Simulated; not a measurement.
SiRu (P2_13), relaxed with r²SCAN (plane waves, PAW): a = b = c = 4.7064 Å, α = β = γ = 90.00°.

- gap (eV): 0.29
- ΔH_f (eV/atom): -0.66

Question: The same phase is relaxed and computed with PBE in the same code. What are the cell and these values now?

Answer: a = 4.737 Å, b = 4.737 Å, c = 4.737 Å, α = 90.00°, β = 90.00°, γ = 90.00°.

* **gap (eV)**: 0.22
* **ΔH_f (eV/atom)**: -0.63

All cells were relaxed under the symmetry of their starts (and spin orders); stability against distortions was not tested throughout. Rows with no word on spin ran without spin polarisation. Spin–orbit coupling is left out wherever it is not named.

Potentials: the earlier of the program's two PAW sets.

The program is a plane-wave DFT code.

Formation energies count from the lowest solids of the elements computed at the same level, not from gases.
